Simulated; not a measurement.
Problem. Name crystals whose computed values (DFT-LDA with PAW potentials) fall in these windows: G_Hill (GPa) 120 to 170; B₀ by P(V) fit (GPa) 160 to 230; Θ_D (K) 640 to 780.

Solution. 

```csv
crystal,G_Hill (GPa),B₀ by P(V) fit (GPa),Θ_D (K)
"VS, NiAs type",143,194,722
"ZrSiO, P4/nmm (Zr on 2c, Si on 2a, O on 2c)",127,195,657
"FeSi2, P4/mmm (Fe on 1a, Si on 2h)",137,202,741
"AlCo, CsCl type",125,208,653
"AlCr2C, P6_3/mmc (Al on 2d, Cr on 4f, C on 2a)",149,212,773
```
Others may fit too.

Standing as an ambient phase not checked: VS, NiAs type; ZrSiO, P4/nmm (Zr on 2c, Si on 2a, O on 2c); FeSi2, P4/mmm (Fe on 1a, Si on 2h). All cells were relaxed under the symmetry of their starts (and spin orders); stability against distortions was not tested throughout. Rows with no word on spin ran without spin polarisation. Spin–orbit coupling is left out wherever it is not named.

Potentials: the later of the program's two PAW sets.
